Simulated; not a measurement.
# TaSiAs squeezed and stretched

A database entry relaxed whole under r2SCAN (P4/nmm):

```
Ta Si As
1.0
     3.50374    0.00000    0.00000
     0.00000    3.50374    0.00000
     0.00000    0.00000    7.86804
Ta Si As
2 2 2
Direct
  0.50000 0.00000 0.25496
  0.00000 0.50000 0.74504
  0.00000 0.00000 0.00000
  0.50000 0.50000 0.00000
  0.50000 0.00000 0.61199
  0.00000 0.50000 0.38801
```

The cell was scaled uniformly, its shape held, and the atoms relaxed at each volume with plane-wave PAW DFT (r2SCAN, 500 eV, 10×10×5 Γ-centred mesh, fermi-dirac occupations of width 0.100 eV; no spin, no spin-orbit coupling). One row is withheld.

```
volume (Å³/atom)  energy over the lowest (meV/atom)  pressure (GPa)
          15.132                               33.8           11.99
          15.454                               14.4            7.55
          15.776                                3.4            3.56
          16.098                                0.0           -0.02
          16.420                                  ?               ?
          16.742                               12.9           -6.09
          17.064                               27.9           -8.63
```

Q: Fit the pressures of the other rows to the third-order Birch-Murnaghan form.

A: With f = [(V₀/V)^(2/3) − 1]/2 and P = 3B₀f(1 + 2f)^(5/2)[1 + 3(B₀′ − 4)f/2], least squares gives V₀ = 16.10 Å³ an atom, B₀ = 169 GPa and B₀′ = 4.5; the rows miss the fit by 0.01 GPa. The slope of the energies differs from these pressures by 0.06 GPa, since they are taken to zero smearing while pressures follow the free energy.

Q: What does the withheld row hold?

A: The fit gives -3.21 GPa at 16.420 Å³; the run gave -3.22 GPa and 3.4 meV an atom.

Caveats: the shape of the cell was held, so B₀ is an upper bound where the axes differ in stiffness; 0 K, fixed nuclei; the symmetry was kept, and this need not be the phase that is stable at 0 K; one mesh for all volumes; pressure is positive in compression.

Timing: 8 timed runs behind this (inputs of 6 atoms) took 43 s to 1.8 min of wall time each (median 50 s), on 2 threads of Intel Xeon Platinum 8488C (Sapphire Rapids). Launch command: `dft run input.yaml --threads 2 --pin off --max-ram 5632MiB --backend cpu --events-out ev --progress --plain --runs-dir out`. The hosts were shared, so the times are rough. The program was a development build.
